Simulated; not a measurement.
Relaxed-ion elastic tensor of BeSe (zinc blende, F-43m) in GPa (Voigt order), PBEsol in a plane-wave PAW code; density 4.33 g/cm³, 16.86 Å³ per atom.

```csv
,1,2,3,4,5,6
1,131,53.7,53.7,0.0,0.0,0.0
2,53.7,131,53.7,0.0,0.0,0.0
3,53.7,53.7,131,0.0,0.0,0.0
4,0.0,0.0,0.0,67.2,0.0,0.0
5,0.0,0.0,0.0,0.0,67.2,0.0
6,0.0,0.0,0.0,0.0,0.0,67.2
```

Problem. Is the crystal mechanically stable?

Solution. Yes: the smallest eigenvalue of C is 67.2 GPa.

Problem. Work out the Voigt, Reuss and Hill averages.

Solution. K_V = 79.5, K_R = 79.5, K_H = 79.5; G_V = 55.9, G_R = 52.0, G_H = 53.9 GPa.

Problem. Give Young's modulus, Poisson's ratio, Pugh's ratio and the universal anisotropy index.

Solution. E = 9KG/(3K + G) = 132 GPa; ν = 0.22; K/G = 1.47 (brittle by the Pugh limit of 1.75); A_U = 5G_V/G_R + K_V/K_R − 6 = 0.37.

Problem. Estimate the sound speeds and the Debye temperature.

Solution. v_l = √((K + 4G/3)/ρ) = 5910 m/s, v_t = √(G/ρ) = 3530 m/s, mean 3910 m/s; Θ = (h/k)(3n/4πV)^(1/3) v_m = 453 K.

Problem. Give the Zener ratio and Young's modulus along [100], [110] and [111].

Solution. A = 2C44/(C11 − C12) = 1.73; 1/E = S11 − 2(S11 − S12 − S44/2)Γ with Γ = 0, 1/4, 1/3 gives 100, 138, 157 GPa.

Problem. Solve the Christoffel equation for the three sound speeds along [100], [110], [111].

Solution. Eigenvalues of C_ijkl n_j n_l equal ρv² (piezoelectric stiffening left out). In km/s, slowest first: [100] 3.94, 3.94, 5.51; [110] 2.99, 3.94, 6.07; [111] 3.34, 3.34, 6.25.

The cell was relaxed with PBEsol under the symmetry of its start.

Potentials: the earlier of the program's two PAW sets. The files were generated under PBE; for other functionals the program regenerates the frozen cores, and for LDA and PBEsol the local potential too.
